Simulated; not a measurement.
A starting guess for Rh:

```
CELL_PARAMETERS angstrom
      0.00000     2.79242     2.79242
      2.79242     0.00000     2.79242
      2.79242     2.79242     0.00000
ATOMIC_POSITIONS crystal
  Rh 0.00000 0.00000 0.00000
  Rh 0.25000 0.25000 0.25000
```
Starting moments (μB, in the order of the atoms Rh Rh): 1.5 1.5.

Question: What pressure does PBE (plane waves, PAW) find here?

Answer: -4.4 GPa.

Question: Cell and atoms are relaxed under the start's symmetry. What changes?

Answer: The volume shrinks by 3.7 % and the energy changes by -12 meV/atom; space group Fd-3m. Structure at the end of this first relaxation, on a coarse k-mesh:
```
CELL_PARAMETERS angstrom
      0.00000     2.75709     2.75709
      2.75709     0.00000     2.75709
      2.75709     2.75709     0.00000
ATOMIC_POSITIONS crystal
  Rh 0.00000 0.00000 0.00000
  Rh 0.25000 0.25000 0.25000
```

The start of the workflow was typed in or built on a structure type; neither database checked (COD, Materials Project) lists it. It is not the phase usual at ambient conditions (space group No. 225). The PBE relaxation kept the symmetry of its start; its stability against distortions is not shown here. The workflow began spin-polarised and lost its moments.

Potentials: the later of the program's two PAW sets.
